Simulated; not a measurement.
Data:

MgCdTe2:
Space group R3m, hexagonal axes (No. 160); a = 4.576 Å, b = 4.576 Å, c = 22.335 Å, α = 90.00°, β = 90.00°, γ = 120.00°

```tsv
atom	site	symmetry	x	y	z
Mg	3a	3m	0.0000	0.0000	0.4992
Cd	3a	3m	0.0000	0.0000	0.0004
Te	3a	3m	0.0000	0.0000	0.1262
Te	3a	3m	0.0000	0.0000	0.6242
```
(The calculation used a cell of 4 atoms; values per cell refer to that cell.)

This is the PBEsol-relaxed structure.

### Question
All from plane-wave PAW PBEsol, unless another level is named. Predict the electronic dielectric constant ε∞ (DFPT).

### Answer
7.10 (xx = yy), 6.90 (zz).

### Question
What about the Born charges (a third of the trace)?

### Answer
Mg +1.94, Cd +2.12, Te -2.10 to -1.96 e.

The workflow started from a Materials Project entry (that database holds measured and hypothetical structures alike); the Crystallography Open Database copy checked does not list it. With Mg and Cd taken as one species the cell has the higher symmetry F-43m, so it may be an ordered model of a mixed-site phase. Whether it is the stable phase at ambient conditions was not checked. The PBEsol relaxation kept the symmetry of its start; its stability against distortions is not shown here. Spin–orbit coupling is left out wherever it is not named.

Potentials: the later of the program's two PAW sets.
